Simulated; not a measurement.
## What DFT gives for LuBRh3

```
CELL_PARAMETERS angstrom
4.22868 0.00000 0.00000
0.00000 4.22868 0.00000
0.00000 0.00000 4.22868
ATOMIC_POSITIONS crystal
Lu 0.00000 0.00000 0.00000
Rh 0.00000 0.50000 0.50000
Rh 0.50000 0.00000 0.50000
Rh 0.50000 0.50000 0.00000
B 0.50000 0.50000 0.50000
```

The numbers come from plane-wave PAW DFT: r2SCAN, no spin polarisation, 500 eV, 8×8×8 Γ-centred k points, fermi-dirac occupations (width 0.1191 eV). Nothing was relaxed.

Stress: The pressure is -10.9 GPa (compression positive), so with the atoms held at these fractions the cell would first shrink.
Formation energy: -0.83 eV an atom against the elements' usual phases (free molecules for gases, crystals otherwise, with no correction for O₂ or N₂), so it is bound against them; other compounds may still compete. Relaxing would lower it.
Charges: Bader charges in e: Lu +1.74, B -0.08, Rh -0.55. In the mean Lu gives up most and Rh takes most.
Electronic structure: It is a metal, with about 3.5 states/eV a cell as the mean within 0.25 eV of the Fermi level, mostly Rh d (95 %).

Origin: a known structure type with other elements, at an estimated volume, so it need not be a known compound. Caveats: many states at the Fermi level without spin polarisation, so a magnetic state may lie lower.

The run behind this (5 atoms in its input) took 50 s of wall time on one thread (processor not recorded). The program was a development build.
